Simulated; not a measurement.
Relaxed-ion elastic tensor of SnMo₂N in space group P6_3/mmc (No. 194; Sn on 2d, Mo on 4f, N on 2a) in GPa (Voigt order), DFT-PBEsol with PAW potentials; density 9.30 g/cm³, 14.48 Å³ per atom.

|  | 1 | 2 | 3 | 4 | 5 | 6 |
|---|---|---|---|---|---|---|
| 1 | 230 | 205 | 138 | 0.0 | 0.0 | 0.0 |
| 2 | 205 | 230 | 138 | 0.0 | 0.0 | 0.0 |
| 3 | 138 | 138 | 321 | 0.0 | 0.0 | 0.0 |
| 4 | 0.0 | 0.0 | 0.0 | 52.7 | 0.0 | 0.0 |
| 5 | 0.0 | 0.0 | 0.0 | 0.0 | 52.7 | 0.0 |
| 6 | 0.0 | 0.0 | 0.0 | 0.0 | 0.0 | 12.8 |

### Question
Is the crystal mechanically stable?

### Answer
Yes: the smallest eigenvalue of C is 12.8 GPa.

### Question
Work out the Voigt, Reuss and Hill averages.

### Answer
K_V = 194, K_R = 193, K_H = 194; G_V = 43.8, G_R = 24.3, G_H = 34.1 GPa.

### Question
Give Young's modulus, Poisson's ratio, Pugh's ratio and the universal anisotropy index.

### Answer
E = 9KG/(3K + G) = 96.5 GPa; ν = 0.42; K/G = 5.69 (ductile by the Pugh limit of 1.75); A_U = 5G_V/G_R + K_V/K_R − 6 = 3.99.

### Question
Estimate the sound speeds and the Debye temperature.

### Answer
v_l = √((K + 4G/3)/ρ) = 5070 m/s, v_t = √(G/ρ) = 1910 m/s, mean 2170 m/s; Θ = (h/k)(3n/4πV)^(1/3) v_m = 265 K.

### Question
Solve the Christoffel equation for the three sound speeds along x, y, z.

### Answer
Eigenvalues of C_ijkl n_j n_l equal ρv². In km/s, slowest first: x 1.17, 2.38, 4.98; y 1.17, 2.38, 4.98; z 2.38, 2.38, 5.88.

### Question
How much does each axis shrink under pressure?

### Answer
Linear compressibilities β_i = Σ_j S_ij (j = 1 to 3): x 1.8, y 1.8, z 1.6 per TPa.

The start of the workflow was typed in or built on a structure type; neither database checked (COD, Materials Project) lists it. Its standing as an ambient phase is unchecked. The PBEsol relaxation kept the symmetry of its start; whether a distortion lowers the energy is not shown. The workflow began spin-polarised and lost its moments. As this level gives no gap, shear constants depend on the k-mesh and smearing (Fermi–Dirac, 0.1 eV here). Spin–orbit coupling is left out wherever it is not named.

Potentials: the earlier of the program's two PAW sets. The files were generated under PBE; for other functionals the program regenerates the frozen cores, and for LDA and PBEsol the local potential too.
